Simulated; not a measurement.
MgS:
```cif
data_Mg4S4
_chemical_formula_sum 'Mg4 S4'
_space_group_name_H-M_alt 'Fm-3m'
_space_group_IT_number 225
_space_group_name_Hall '-F 4 2 3'
_cell_length_a 5.12945
_cell_length_b 5.12945
_cell_length_c 5.12945
_cell_angle_alpha 90.000
_cell_angle_beta 90.000
_cell_angle_gamma 90.000
loop_
_atom_site_label
_atom_site_type_symbol
_atom_site_symmetry_multiplicity
_atom_site_Wyckoff_symbol
_atom_site_fract_x
_atom_site_fract_y
_atom_site_fract_z
_atom_site_occupancy
Mg1 Mg 4 a 0.00000 0.00000 0.00000 1
S1 S 4 b 0.50000 0.50000 0.50000 1
```
(The calculation used a cell of 2 atoms; values per cell refer to that cell.)

Relaxed with LDA.

### Question
Decompose the optical modes at the zone centre into irreducible representations, and say which are infrared and Raman allowed.

### Answer
Point group m-3m: Γ_opt = T1u. Infrared: T1u. Raman: none.

### Question
Assign frequencies (DFPT, LDA (plane waves, PAW); without the LO–TO term).

### Answer
T1u 252 cm⁻¹.

Symmetry was held in the LDA relaxation.

Potentials: the earlier of the program's two PAW sets. The files were generated under PBE; for other functionals the program regenerates the frozen cores, and for LDA and PBEsol the local potential too.
